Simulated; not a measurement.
# ClF₃: reading a single point

```
F Cl
1.0
     2.57974    3.54563    0.00000
     2.57974   -3.54563    0.00000
     0.00000    0.00000   -6.43018
F Cl
6 2
Direct
  0.11770 0.88230 0.03200
  0.88230 0.11770 0.53200
  0.56420 0.43580 0.78320
  0.43580 0.56420 0.28320
  0.24120 0.75880 0.69480
  0.75880 0.24120 0.19480
  0.34150 0.65850 0.92800
  0.65850 0.34150 0.42800
```

Method: r2SCAN, no spin polarisation; PAW, plane waves to 500 eV, 6×6×4 Γ-centred mesh, gaussian occupations (width 0.0274 eV), atoms fixed.

Question: Is it stable against the elements?

Answer: -0.66 eV an atom against the elements' usual phases (free molecules for gases, crystals otherwise, with no correction for O₂ or N₂), so it is bound against them; other compounds may still compete. Relaxing would lower it.

Question: What is the band gap?

Answer: The gap is 3.03 eV, indirect (the least direct gap found is 3.13 eV). A semilocal functional usually gives too small a gap.

Question: Which element gives electrons and which takes them?

Answer: Bader charges in e: Cl +1.30, F -0.50 to -0.37. In the mean Cl gives up most and F takes most.

Question: What is the character of the valence top and the conduction bottom?

Answer: Within 0.7 eV of the edges, the states project mainly on F p (53 %) and Cl p (47 %) below the gap and on Cl p (52 %) and F p (38 %) above it.

Origin: a known structure type with other elements, at an estimated volume, so it need not be a known compound.

Time and hardware: the run behind this (8 atoms in its input) took 95 s of wall time on one thread (processor not recorded). The program was a development build.
